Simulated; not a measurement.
A run. Input:

Input:
```yaml
crystal:
  lattice:
    - [11.627459289, 0.0, 0.0]
    - [0.0, 3.336515095, 0.0]
    - [0.0, 0.0, 3.8204201996]
  atoms:
    - { symbol: Sn, position: [0.1350114233, 0.25, 0.2901969057] }
    - { symbol: Sn, position: [0.3649885767, 0.75, 0.7901969057] }
    - { symbol: Sn, position: [0.8649885767, 0.75, 0.7098030943] }
    - { symbol: Sn, position: [0.6350114233, 0.25, 0.2098030943] }
    - { symbol: O, position: [0.8069997374, 0.25, 0.4005403363] }
    - { symbol: O, position: [0.6930002626, 0.75, 0.9005403363] }
    - { symbol: O, position: [0.1930002626, 0.75, 0.5994596637] }
    - { symbol: O, position: [0.3069997374, 0.25, 0.0994596637] }
kpoints:
  mp_grid: { grid: [2, 6, 5] }
hamiltonian:
  xc: hse06
  pseudopotentials: { kind: paw }
scf:
  occupations: { method: gaussian, width: 0.01 }
relax:
  f_tol: 0.01
  max_steps: 60
  cell: { stress_tol: 0.03 }
output: { eigenvalues: true }
```

Output (shortened):

```
Pseudopotential: Sn, paw, valence charge 14
Pseudopotential: O, paw, valence charge 6
Functional definition: HSE06
Crystal: 8 atoms, lattice volume = 148.214 Å³
Basis set: ecut = 420 eV, 2921 PW (Γ), exchange–correlation on 160×48×54 points (8 copies of the dense FFT grid, shifted against one another)
Bands: 48, of which v1, the nominal top of the filled ones, is band 40 counted from 1 (39 counted from 0)
Symmetry: 8 space group operations
Space group: Pnma (ITA 62), of the structure as read, at distance tolerance 5.3e-5 Å
k-points: 24 of 60
SCF 1 converged in 10 iterations: F = -26366.089489 eV  dr2 = 2.05e-12
Crystal: 8 atoms, lattice volume = 148.214 Å³
Exchange kernel: α = 0.2500, screened, ω = 0.2079 Å⁻¹, Wigner–Seitz truncation, v(0) = 1045.4605 eV·Å³, q-mesh 2×6×5, nearest image of the exchange supercell L …
Frozen-core exchange: fock
SCF 2 stopped early in 8 iterations: F = -26381.103211 eV  dr2 = 3.89e-6
  Residual-converged pass: ⟨swp⟩=4.8  Hψ=3507  notcnv=0  max |occ|·‖R‖ = 6.4e-6 eV (tolerance 6.7e-6 eV)  dr2=3.81e-6  dr2_onsite=8.70e-8  max |Δocc| = 0.0e0
hybrid outer 1: dexx = +3.563e-2 eV, tail = 2.42e-4 eV
Crystal: 8 atoms, lattice volume = 148.214 Å³
Exchange kernel: α = 0.2500, screened, ω = 0.2079 Å⁻¹, Wigner–Seitz truncation, v(0) = 1045.4605 eV·Å³, q-mesh 2×6×5, nearest image of the exchange supercell L …
Frozen-core exchange: fock
SCF 3 stopped early in 6 iterations: F = -26381.101788 eV  dr2 = 1.06e-9
  Residual-converged pass: ⟨swp⟩=4.0  Hψ=2669  notcnv=0  max |occ|·‖R‖ = 1.3e-6 eV (tolerance 1.3e-6 eV)  dr2=1.03e-9  dr2_onsite=3.29e-11  max |Δocc| = 0.0e0
hybrid outer 2: dexx = +4.772e-6 eV, tail = 1.34e-7 eV, Δε = 4.09e-3 eV (about 1.42e-4 eV left of the loop's levels), ΔF = 2.54e-2 eV/Å (tail 4.33e-3)
Crystal: 8 atoms, lattice volume = 148.214 Å³
Exchange kernel: α = 0.2500, screened, ω = 0.2079 Å⁻¹, Wigner–Seitz truncation, v(0) = 1045.4605 eV·Å³, q-mesh 2×6×5, nearest image of the exchange supercell L …
Frozen-core exchange: fock
SCF 4 converged in 4 iterations: F = -26381.101786 eV  dr2 = 1.78e-11
  Residual-converged pass: ⟨swp⟩=5.0  Hψ=4203  notcnv=0  max |occ|·‖R‖ = 9.7e-9 eV (tolerance 1.0e-8 eV)  dr2=2.04e-11  dr2_onsite=2.36e-12  max |Δocc| = 0.0e0
hybrid outer 3: dexx = +4.674e-9 eV, tail = 2.00e-10 eV, Δε = 5.05e-5 eV (about 2.34e-6 eV left of the loop's levels), ΔF = 5.14e-4 eV/Å (tail 1.57e-4)
relax step   1: F+E_penalty+E_count = -26381.10178603 eV  Δ(F+E_penalty+E_count) = +0.000e0 eV  max|allowed force component| = 3.239e-1 eV/Å  Δτ_max = 0.0000 Å  P = -0.014 GPa  Ω = 148.214 Å³  (28 SCF iters, accepted)
Crystal: 8 atoms, lattice volume = 161.572 Å³
Basis set: ecut = 420 eV, 3171 PW (Γ), exchange–correlation on 160×48×54 points (8 copies of the dense FFT grid, shifted against one another)
Exchange kernel: α = 0.2500, screened, ω = 0.2079 Å⁻¹, Wigner–Seitz truncation, v(0) = 1045.7786 eV·Å³, q-mesh 2×6×5, nearest image of the exchange supercell L …
Frozen-core exchange: fock
SCF 5 stopped early in 3 iterations: F = -26364.789837 eV  dr2 = 9.24e-1
  Residual-converged pass: ⟨swp⟩=6.8  Hψ=5267  notcnv=0  max |occ|·‖R‖ = 6.6e-6 eV (tolerance 6.7e-6 eV)  dr2=9.25e-1  dr2_onsite=9.62e-3  max |Δocc| = 0.0e0
hybrid outer 1: dexx = +1.555e1 eV, tail = 1.56e1 eV
Crystal: 8 atoms, lattice volume = 161.572 Å³
Exchange kernel: α = 0.2500, screened, ω = 0.2079 Å⁻¹, Wigner–Seitz truncation, v(0) = 1045.7786 eV·Å³, q-mesh 2×6×5, nearest image of the exchange supercell L …
Frozen-core exchange: fock
SCF 6 stopped early in 8 iterations: F = -26381.154778 eV  dr2 = 1.29e-5
[...]
relax step  38: F+E_penalty+E_count = -26381.85240123 eV  Δ(F+E_penalty+E_count) = -5.903e-4 eV  max|allowed force component| = 9.408e-4 eV/Å  Δτ_max = 0.0014 Å  P = +0.012 GPa  Ω = 145.033 Å³  energy of the carried Pulay correction = +1.773e-4 eV  (16 SCF iters, accepted)
Crystal: 8 atoms, lattice volume = 145.033 Å³
Basis set: ecut = 420 eV, 2801 PW (Γ), exchange–correlation on 144×54×54 points (8 copies of the dense FFT grid, shifted against one another)
Exchange kernel: α = 0.2500, screened, ω = 0.2079 Å⁻¹, Wigner–Seitz truncation, v(0) = 1045.4474 eV·Å³, q-mesh 2×6×5, nearest image of the exchange supercell L …
Frozen-core exchange: fock
SCF 157 stopped early in 7 iterations: F = -26381.852469 eV  dr2 = 2.95e-10
  Residual-converged pass: ⟨swp⟩=2.2  Hψ=2120  notcnv=0  max |occ|·‖R‖ = 5.8e-7 eV (tolerance 6.1e-7 eV)  dr2=2.96e-10  dr2_onsite=1.19e-11  max |Δocc| = 0.0e0
hybrid outer 1: dexx = +3.228e-6 eV, tail = 3.04e-8 eV
Crystal: 8 atoms, lattice volume = 145.033 Å³
Exchange kernel: α = 0.2500, screened, ω = 0.2079 Å⁻¹, Wigner–Seitz truncation, v(0) = 1045.4474 eV·Å³, q-mesh 2×6×5, nearest image of the exchange supercell L …
Frozen-core exchange: fock
Mixer restart at iter 4: flushing history
SCF 158 converged in 5 iterations: F = -26381.852470 eV  dr2 = 6.58e-12
  Residual-converged pass: ⟨swp⟩=5.0  Hψ=3755  notcnv=0  max |occ|·‖R‖ = 9.8e-9 eV (tolerance 1.0e-8 eV)  dr2=7.15e-12  dr2_onsite=1.10e-12  max |Δocc| = 0.0e0
hybrid outer 2: dexx = +1.340e-9 eV, tail = 2.03e-10 eV, Δε = 8.94e-5 eV (about 2.76e-5 eV left of the loop's levels), ΔF = 5.42e-5 eV/Å (tail 7.92e-5)
the result that the run told at F = -26381.85246977 eV no longer stands …
relax step  39: F+E_penalty+E_count = -26381.85246977 eV  Δ(F+E_penalty+E_count) = -6.854e-5 eV  max|allowed force component| = 1.030e-3 eV/Å  Δτ_max = 0.0000 Å  P = +0.016 GPa  Ω = 145.033 Å³  stress off target by 7.44e-2 GPa  SCF on the basis re-selected at …
Crystal: 8 atoms, lattice volume = 145.035 Å³
Exchange kernel: α = 0.2500, screened, ω = 0.2079 Å⁻¹, Wigner–Seitz truncation, v(0) = 1045.4272 eV·Å³, q-mesh 2×6×5, nearest image of the exchange supercell L …
Frozen-core exchange: fock
SCF 159 stopped early in 7 iterations: F = -26381.852766 eV  dr2 = 7.84e-7
  Residual-converged pass: ⟨swp⟩=4.5  Hψ=3507  notcnv=0  max |occ|·‖R‖ = 6.6e-6 eV (tolerance 6.7e-6 eV)  dr2=6.53e-7  dr2_onsite=2.02e-8  max |Δocc| = 0.0e0
hybrid outer 1: dexx = +9.796e-3 eV, tail = 6.53e-5 eV
Crystal: 8 atoms, lattice volume = 145.035 Å³
Exchange kernel: α = 0.2500, screened, ω = 0.2079 Å⁻¹, Wigner–Seitz truncation, v(0) = 1045.4272 eV·Å³, q-mesh 2×6×5, nearest image of the exchange supercell L …
Frozen-core exchange: fock
SCF 160 stopped early in 6 iterations: F = -26381.852622 eV  dr2 = 2.61e-10
  Residual-converged pass: ⟨swp⟩=3.3  Hψ=2510  notcnv=0  max |occ|·‖R‖ = 4.9e-7 eV (tolerance 5.0e-7 eV)  dr2=2.61e-10  dr2_onsite=1.41e-12  max |Δocc| = 0.0e0
hybrid outer 2: dexx = +8.983e-7 eV, tail = 3.17e-8 eV, Δε = 1.20e-3 eV (about 3.19e-5 eV left of the loop's levels), ΔF = 3.62e-2 eV/Å (tail 4.63e-3)
Crystal: 8 atoms, lattice volume = 145.035 Å³
Exchange kernel: α = 0.2500, screened, ω = 0.2079 Å⁻¹, Wigner–Seitz truncation, v(0) = 1045.4272 eV·Å³, q-mesh 2×6×5, nearest image of the exchange supercell L …
Frozen-core exchange: fock
SCF 161 converged in 3 iterations: F = -26381.852622 eV  dr2 = 2.07e-11
  Residual-converged pass: ⟨swp⟩=5.0  Hψ=4338  notcnv=0  max |occ|·‖R‖ = 9.0e-9 eV (tolerance 1.0e-8 eV)  dr2=2.28e-11  dr2_onsite=2.17e-12  max |Δocc| = 0.0e0
hybrid outer 3: dexx = +7.660e-10 eV, tail = 5.86e-11 eV, Δε = 2.16e-5 eV (about 1.27e-6 eV left of the loop's levels), ΔF = 1.62e-3 eV/Å (tail 2.38e-4)
relax step  40: F+E_penalty+E_count = -26381.85262191 eV  Δ(F+E_penalty+E_count) = -1.521e-4 eV  max|allowed force component| = 6.403e-4 eV/Å  Δτ_max = 0.0056 Å  P = +0.004 GPa  Ω = 145.035 Å³  energy of the carried Pulay correction = -1.073e-5 eV  (16 SCF iters, accepted)
Crystal: 8 atoms, lattice volume = 145.035 Å³
Exchange kernel: α = 0.2500, screened, ω = 0.2079 Å⁻¹, Wigner–Seitz truncation, v(0) = 1045.4272 eV·Å³, q-mesh 2×6×5, nearest image of the exchange supercell L …
Frozen-core exchange: fock
SCF 162 converged in 7 iterations: F = -26381.852543 eV  dr2 = 9.55e-12
  Residual-converged pass: ⟨swp⟩=5.1  Hψ=3865  notcnv=0  max |occ|·‖R‖ = 1.0e-8 eV (tolerance 1.0e-8 eV)  dr2=9.56e-12  dr2_onsite=9.13e-13  max |Δocc| = 0.0e0
hybrid outer 1: dexx = +4.575e-7 eV, tail = 3.55e-9 eV
Crystal: 8 atoms, lattice volume = 145.035 Å³
Exchange kernel: α = 0.2500, screened, ω = 0.2079 Å⁻¹, Wigner–Seitz truncation, v(0) = 1045.4272 eV·Å³, q-mesh 2×6×5, nearest image of the exchange supercell L …
Frozen-core exchange: fock
SCF 163 converged in 2 iterations: F = -26381.852544 eV  dr2 = 1.66e-11
  Residual-converged pass: ⟨swp⟩=5.0  Hψ=3925  notcnv=0  max |occ|·‖R‖ = 9.1e-9 eV (tolerance 1.0e-8 eV)  dr2=1.82e-11  dr2_onsite=2.79e-12  max |Δocc| = 0.0e0
hybrid outer 2: dexx = +7.276e-11 eV, tail = 4.01e-11 eV, Δε = 1.97e-5 eV (about 2.25e-6 eV left of the loop's levels), ΔF = 1.07e-5 eV/Å (tail 1.29e-4)
relax step  41: F+E_penalty+E_count = -26381.85254359 eV  Δ(F+E_penalty+E_count) = +7.832e-5 eV  max|allowed force component| = 7.379e-4 eV/Å  Δτ_max = 0.0000 Å  P = +0.004 GPa  Ω = 145.035 Å³  stress off target by 2.84e-2 GPa  SCF on the basis re-selected at …
hybrid SCF converged: 2 outer / 9 inner (+0 warm-up), last move |dexx| = 7.28e-11 eV, tail = 4.01e-11 eV
Stability not checked (fock_operator)
Free energy (F): -26381.852544 eV
Frozen-core exchange: fock
Harris-Foulkes:  -26381.852544 eV  (|F-HF|=3.53e-10)
Internal energy: -26381.852544 eV  (E = F + TS)
E sigma→0 (E₀):  -26381.852544 eV
Fermi energy:    9.841302 eV
--- Per-component energies (eV) ---
  E_band       = -559.245984
  E_kinetic    = 1451.127266
  E_local      = -5679.406144  (includes V_loc(G=0)·N_el)
  E_nonlocal   = 55.992491
  E_hartree    = 3051.327719
  E_xc         = -1438.612272
  E_vxc        = -606.796363  (∫ρ·V_xc dr)
  E_exx        = -223.087828  (= α·E_x^exact, valence–valence)
  E_paw        = -17361.735718  (= ΣΔE_a)
  E_vpaw       = -1436.652578  (= ΣTr[D̂ρ^β])
  E_aug_tail   = 0.009619  (compensation charges beyond the density's cutoff)
  E_ewald      = -6238.396532
  E_core_change = 0.928852  (= ΣΔE_core)
  E_smearing   =  0.000000  (= −TS)
  E_closure    = 0.000003  (closes the sum)
  Σ components = -26381.852544   (vs F -26381.852544, Δ=0.00e0)
--- Forces (eV/Å), atoms counted from 1 ---
  atom   1  Sn    -0.00061738     0.00000000     0.00001180
  atom   2  Sn     0.00061738     0.00000000     0.00001180
  atom   3  Sn     0.00061738     0.00000000    -0.00001180
  atom   4  Sn    -0.00061738     0.00000000    -0.00001180
  atom   5  O      0.00073787     0.00000000     0.00000826
  atom   6  O     -0.00073787     0.00000000     0.00000826
  atom   7  O     -0.00073787     0.00000000    -0.00000826
  atom   8  O      0.00073787     0.00000000    -0.00000826
  max |Σ_I F_I| component: 0.00e0 eV/Å
--- Stress (GPa, compression-positive) ---
        0.000179       0.000000       0.000000
        0.000000       0.028417       0.000000
        0.000000       0.000000      -0.016145
  P = ⅓ Tr σ = 0.0042 GPa (0.042 kbar)
--- Band table (eV; the first three rows and the last of 24) ---
  k-point 0: bands = ["-15.0571", "-15.0467", "-14.5390", "-14.5284", "-14.4954", "-14.4953", "-14.4723", "-14.4718", "-14.4459", "-14.4363", "-14.4194", "-14.4097", "-14.4066", "-14.4043", "-14.3970", "-14.3958", "-14.3944", "-14.3925", "-14.3707", …
  k-point 1: bands = ["-15.0343", "-15.0284", "-14.6242", "-14.6039", "-14.4996", "-14.4920", "-14.4894", "-14.4890", "-14.4818", "-14.4706", "-14.4570", "-14.4525", "-14.4053", "-14.4011", "-14.3972", "-14.3907", "-14.3841", "-14.3761", "-14.3644", …
  k-point 2: bands = ["-14.9720", "-14.9673", "-14.8460", "-14.8307", "-14.4919", "-14.4834", "-14.4763", "-14.4743", "-14.4703", "-14.4697", "-14.4653", "-14.4650", "-14.4026", "-14.3903", "-14.3827", "-14.3766", "-14.3731", "-14.3632", "-14.3546", …
  k-point 23: bands = ["-14.9628", "-14.9628", "-14.9628", "-14.9628", "-14.4656", "-14.4656", "-14.4656", "-14.4656", "-14.4606", "-14.4606", "-14.4606", "-14.4606", "-14.3721", "-14.3721", "-14.3721", "-14.3721", "-14.3443", "-14.3443", "-14.3443", …
--- Relaxed structure (36 steps of the walk, 32 accepted, 5 SCFs on fresh bases) ---
  F+E_penalty+E_count = -26381.85254359 eV   max|allowed force component| = 7.379e-4 eV/Å   (the final SCF, on the basis selected at the relaxed cell)
  cell:  # Å, volume = 145.0350 Å³
    - [10.04423314072241, 0.0, 0.0]
    - [0.0, 3.789533740190224, 2.4661617785572515e-17]
    - [0.0, 2.8238368495322477e-17, 3.810396082371418]
  atoms:
    - { symbol: Sn, position: [0.13590434057582526, 0.24999999999999997, 0.24999868054814145] }
    - { symbol: Sn, position: [0.36409565942417477, 0.75, 0.7499986805481416] }
    - { symbol: Sn, position: [0.8640956594241744, 0.75, 0.7500013194518584] }
    - { symbol: Sn, position: [0.6359043405758253, 0.24999999999999997, 0.25000131945185855] }
    - { symbol: O, position: [0.7495087832463055, 0.24999999999999997, 0.7500005429080359] }
    - { symbol: O, position: [0.7504912167536946, 0.75, 1.2500005429080359] }
    - { symbol: O, position: [0.25049121675369457, 0.75, 0.24999945709196392] }
    - { symbol: O, position: [0.24950878324630535, 0.24999999999999997, -0.25000054290803586] }
```

Space group Pmmn. The cell lies within 0.08 Å of space group P4/nmm, so the lower symmetry may be a remainder of the relaxation. Symmetry was held in the HSE06 relaxation. Scalar-relativistic: spin–orbit coupling is off unless named, which matters more the heavier the elements.

Potentials: the later of the program's two PAW sets.

The program is a plane-wave DFT code.
